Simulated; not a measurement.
TiC in space group Cmcm (No. 63; C on 4c, Ti on 4c), PBE (plane waves, PAW), all energies at zero smearing, with the estimated change up to a 700 eV cutoff added, with one set of potentials and settings (totals compare only within such a set). Cell of 4 atoms (2 C, 2 Ti): -5502.820 eV.

| element | reference phase | E (eV/atom) |
|---|---|---|
| C | P6_3/mmc, 4 atoms in the cell | -250.9479 |
| Ti | P6/mmm, 3 atoms in the cell | -2499.6739 |

Formation energy per atom, worked out: (-5502.820 − 2×(-250.9479) − 2×(-2499.6739))/4 = -0.394 eV/atom (-38 kJ per mol of atoms), at 0 K, without zero-point energy or fitted corrections.

A made-up cell: these elements were put on the sites of a structure type; neither database checked (COD, Materials Project) lists it. It is not the phase usual at ambient conditions (space group No. 225). The cell was relaxed with PBE under the symmetry of its start; whether a distortion lowers the energy is not shown. The run is not spin-polarised. The references are the lowest solids computed at this level, not always the standard phases.

Potentials: the later of the program's two PAW sets.
